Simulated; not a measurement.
A run. Input:

Input:
```yaml
crystal:
  lattice:
    - [0.0, 3.3596175686, 3.3596175686]
    - [3.3596175686, 0.0, 3.3596175686]
    - [3.3596175686, 3.3596175686, 0.0]
  atoms:
    - { symbol: Sr, position: [0.0, 0.0, 0.0] }
    - { symbol: Te, position: [0.5, 0.5, 0.5] }
kpoints:
  mp_grid: { grid: [7, 7, 7] }
basis: { xc_grid: 2 }
hamiltonian:
  xc: pbe
  pseudopotentials: { kind: paw }
scf:
  occupations: { method: gaussian, width: 0.01 }
relax:
  f_tol: 0.002
  max_steps: 60
  cell: { stress_tol: 0.004 }
output: { eigenvalues: true }
```

Output (shortened):

```
Pseudopotential: Sr, paw, valence charge 10
Pseudopotential: Te, paw, valence charge 16
Functional definition: PBE
Crystal: 2 atoms, lattice volume = 75.840 Å³
Basis set: ecut = 420 eV, 1459 PW (Γ), exchange–correlation on 64×64×64 points (8 copies of the dense FFT grid, shifted against one another)
Bands: 17, of which v1, the nominal top of the filled ones, is band 13 counted from 1 (12 counted from 0)
Symmetry: 48 space group operations
Space group: Fm-3m (ITA 225), of the structure as read, at distance tolerance 4.2e-5 Å
k-points: 20 of 343
SCF iter   1: F=—  HF=-10527.678504 eV  |F-HF|=—  |Δ(HF+E_count)|=         —  Δρ=4.96e-4  dr2=2.52e-4  ethr=1.77e-3  ⟨swp⟩=9.5  Hψ=2283  notcnv=0
preconditioner: auto → none
SCF iter   2: F=—  HF=-10527.679210 eV  |F-HF|=—  |Δ(HF+E_count)|=   7.06e-4  Δρ=2.29e-4  dr2=5.95e-5  ethr=9.70e-7  ⟨swp⟩=3.5  Hψ=1030  notcnv=0
SCF iter   3: F=—  HF=-10527.679276 eV  |F-HF|=—  |Δ(HF+E_count)|=   6.64e-5  Δρ=1.51e-4  dr2=4.52e-5  ethr=2.29e-7  ⟨swp⟩=2.0  Hψ=677  notcnv=0
SCF iter   4: F=—  HF=-10527.679259 eV  |F-HF|=—  |Δ(HF+E_count)|=   1.73e-5  Δρ=5.78e-5  dr2=5.42e-6  ethr=1.74e-7  ⟨swp⟩=2.0  Hψ=408  notcnv=0
SCF iter   5: F=—  HF=-10527.679258 eV  |F-HF|=—  |Δ(HF+E_count)|=   6.99e-7  Δρ=9.41e-6  dr2=1.14e-7  ethr=2.09e-8  ⟨swp⟩=3.0  Hψ=600  notcnv=0
SCF iter   6: F=-10527.679258 eV  HF=-10527.679258 eV  |F-HF|=7.60e-9  |Δ(HF+E_count)|=   1.56e-9  Δρ=2.20e-6  dr2=7.93e-9  ethr=3.85e-10  ⟨swp⟩=7.2  Hψ=1493  notcnv=0
SCF 1 converged in 6 iterations: F = -10527.679258 eV  dr2 = 7.93e-9
relax step   1: F+E_penalty+E_count = -10527.67925828 eV  Δ(F+E_penalty+E_count) = +0.000e0 eV  max|allowed force component| = 0.0 eV/Å  Δτ_max = 0.0000 Å  P = -0.009 GPa  Ω = 75.840 Å³  (6 SCF iters, dr2 threshold 1.00e-7 eV, accepted)
Crystal: 2 atoms, lattice volume = 75.819 Å³
iter 1 solved again at ethr=4.35e-10 eV; its pass at ethr=3.10e-3 eV (dr2=1.13e-7 eV) is discarded
SCF iter   1: F=—  HF=-10527.679263 eV  |F-HF|=—  |Δ(HF+E_count)|=         —  Δρ=7.54e-6  dr2=1.11e-7  ethr=4.35e-10  ⟨swp⟩=3.0  Hψ=2349  notcnv=0
preconditioner: auto → none
SCF iter   2: F=—  HF=-10527.679260 eV  |F-HF|=—  |Δ(HF+E_count)|=   2.42e-6  Δρ=3.12e-6  dr2=1.02e-8  ethr=4.26e-10  ⟨swp⟩=2.3  Hψ=445  notcnv=0
SCF iter   3: F=—  HF=-10527.679260 eV  |F-HF|=—  |Δ(HF+E_count)|=  5.33e-10  Δρ=1.50e-6  dr2=2.04e-9  ethr=3.92e-11  ⟨swp⟩=2.2  Hψ=451  notcnv=0
SCF iter   4: F=-10527.679260 eV  HF=-10527.679260 eV  |F-HF|=5.09e-11  |Δ(HF+E_count)|=  9.08e-10  Δρ=3.52e-7  dr2=1.49e-10  ethr=1.00e-12  ⟨swp⟩=4.0  Hψ=1415  notcnv=0
SCF 2 converged in 4 iterations: F = -10527.679260 eV  dr2 = 1.49e-10
relax step   2: F+E_penalty+E_count = -10527.67926032 eV  Δ(F+E_penalty+E_count) = -2.038e-6 eV  max|allowed force component| = 0.0 eV/Å  Δτ_max = 0.0000 Å  P = +0.000 GPa  Ω = 75.819 Å³  energy of the carried Pulay correction = +1.439e-6 eV  (4 SCF iters, …
Crystal: 2 atoms, lattice volume = 75.819 Å³
iter 1 solved again at ethr=4.51e-7 eV; its pass at ethr=3.10e-3 eV (dr2=1.17e-4 eV) is discarded
SCF iter   1: F=—  HF=-10527.679265 eV  |F-HF|=—  |Δ(HF+E_count)|=         —  Δρ=7.77e-7  dr2=2.80e-10  ethr=4.51e-7  ⟨swp⟩=4.5  Hψ=3433  notcnv=0
preconditioner: auto → none
SCF iter   2: F=—  HF=-10527.679260 eV  |F-HF|=—  |Δ(HF+E_count)|=   4.82e-6  Δρ=4.82e-7  dr2=1.43e-10  ethr=1.08e-12  ⟨swp⟩=4.8  Hψ=1154  notcnv=0
SCF iter   3: F=—  HF=-10527.679260 eV  |F-HF|=—  |Δ(HF+E_count)|=  2.00e-11  Δρ=2.73e-7  dr2=4.11e-11  ethr=5.51e-13 (applied; sched 1.00e-12)  ⟨swp⟩=2.2  Hψ=602  notcnv=0
SCF iter   4: F=—  HF=-10527.679260 eV  |F-HF|=—  |Δ(HF+E_count)|=  1.82e-11  Δρ=5.01e-8  dr2=3.24e-12  ethr=1.58e-13 (applied; sched 1.00e-12)  ⟨swp⟩=3.0  Hψ=600  notcnv=0
SCF iter   5: F=—  HF=-10527.679260 eV  |F-HF|=—  |Δ(HF+E_count)|=    0.00e0  Δρ=3.79e-8  dr2=9.39e-13  ethr=1.25e-14 (applied; sched 1.00e-12)  ⟨swp⟩=3.0  Hψ=618  notcnv=0
SCF iter   6: F=-10527.679260 eV  HF=-10527.679260 eV  |F-HF|=1.82e-12  |Δ(HF+E_count)|=  3.64e-12  Δρ=1.62e-8  dr2=9.38e-14  ethr=1.00e-12  ⟨swp⟩=3.0  Hψ=1331  notcnv=0
SCF 3 converged in 6 iterations: F = -10527.679260 eV  dr2 = 9.38e-14
relax step   3: F+E_penalty+E_count = -10527.67926032 eV  Δ(F+E_penalty+E_count) = -2.365e-11 eV  max|allowed force component| = 0.0 eV/Å  Δτ_max = 0.0000 Å  P =  0.000 GPa  Ω = 75.819 Å³  stress off target by 7.12e-6 GPa  SCF on the basis re-selected at this …
basis re-selected at this cell: Δ(F+E_penalty+E_count) = -2.365e-11 eV, ΔP =  0.000 GPa vs the last step
the relaxation is at rest under the 48 symmetry operations that the run kept from its start: a minimum is not shown …
SCF converged after 6 iterations
Stability not checked: this state was not tested for a lower state beside it, because too few of the mixer's solves of this state at the end of the SCF gave a …
Free energy (F): -10527.679260 eV
Harris-Foulkes:  -10527.679260 eV  (|F-HF|=1.82e-12)
Internal energy: -10527.679260 eV  (E = F + TS)
E sigma→0 (E₀):  -10527.679260 eV
Fermi energy:    7.344457 eV
--- Per-component energies (eV) ---
  E_band       = -380.203849
  E_kinetic    = 425.512413
  E_local      = -2124.283857  (includes V_loc(G=0)·N_el)
  E_nonlocal   = -107.939562
  E_hartree    = 1057.618328
  E_xc         = -298.073775
  E_vxc        = -266.827602  (∫ρ·V_xc dr)
  E_paw        = -7357.706089  (= ΣΔE_a)
  E_vpaw       = -421.901734  (= ΣTr[D̂ρ^β])
  E_aug_tail   = -0.000175  (compensation charges beyond the density's cutoff)
  E_ewald      = -2122.806543
  E_smearing   =  0.000000  (= −TS)
  E_closure    = 0.000000  (closes the sum)
  Σ components = -10527.679260   (vs F -10527.679260, Δ=0.00e0)
  [band-id]    e_kinetic+e_local+e_nonlocal+2·e_hartree+e_vxc+e_vpaw+e_augmentation_tail = -380.203861   (vs E_band -380.203849, Δ=-1.28e-5)
--- Forces (eV/Å), atoms counted from 1 ---
  atom   1  Sr     0.00000000     0.00000000     0.00000000
  atom   2  Te     0.00000000     0.00000000     0.00000000
  max |Σ_I F_I| component: 0.0 eV/Å
--- Stress (GPa, compression-positive) ---
       -0.000007       0.000000       0.000000
        0.000000      -0.000007       0.000000
        0.000000       0.000000      -0.000007
  P = ⅓ Tr σ =  0.0000 GPa ( 0.000 kbar)
--- Band table (eV; the first three rows and the last of 20) ---
  k-point 0: bands = ["-28.6669", "-28.6669", "-28.6566", "-28.6566", "-28.6566", "-28.2596", "-10.2470", "-10.2470", "-10.2470", "-3.4690", "6.4267", "6.4267", "6.4267", "9.1747", "9.7460", "9.7460", "9.7460"]
  k-point 1: bands = ["-28.6669", "-28.6669", "-28.6566", "-28.6565", "-28.6565", "-28.2589", "-10.2689", "-10.2479", "-10.2479", "-3.3667", "5.6281", "6.1627", "6.1627", "9.5611", "10.0045", "10.0045", "10.3181"]
  k-point 2: bands = ["-28.6669", "-28.6669", "-28.6565", "-28.6564", "-28.6564", "-28.2574", "-10.3170", "-10.2498", "-10.2498", "-3.1233", "4.4848", "5.7074", "5.7074", "9.7245", "10.6541", "10.6541", "11.7855"]
  k-point 19: bands = ["-28.6716", "-28.6668", "-28.6565", "-28.6564", "-28.6561", "-28.2499", "-10.3065", "-10.3039", "-10.2741", "-2.9476", "4.6764", "4.8299", "5.2716", "9.9169", "10.8653", "11.1070", "12.1280"]
--- Relaxed structure (2 steps of the walk, 2 accepted, 1 SCFs on fresh bases) ---
  F+E_penalty+E_count = -10527.67926032 eV   max|allowed force component| = 0.0 eV/Å   (the final SCF, on the basis selected at the relaxed cell)
  cell:  # Å, volume = 75.8191 Å³
    - [0.0, 3.3593056188862973, 3.3593056188862973]
    - [3.3593056188862973, 0.0, 3.3593056188862973]
    - [3.3593056188862973, 3.3593056188862973, 0.0]
  atoms:
    - { symbol: Sr, position: [0.0, 0.0, 0.0] }
    - { symbol: Te, position: [0.5, 0.5, 0.5] }
```

Cost: around 6 core-seconds (rough) on shared cores.

The PBE relaxation kept the symmetry of its start. Scalar-relativistic: spin–orbit coupling is off unless named, which matters more the heavier the elements.

Potentials: the later of the program's two PAW sets.

The program is a plane-wave DFT code.
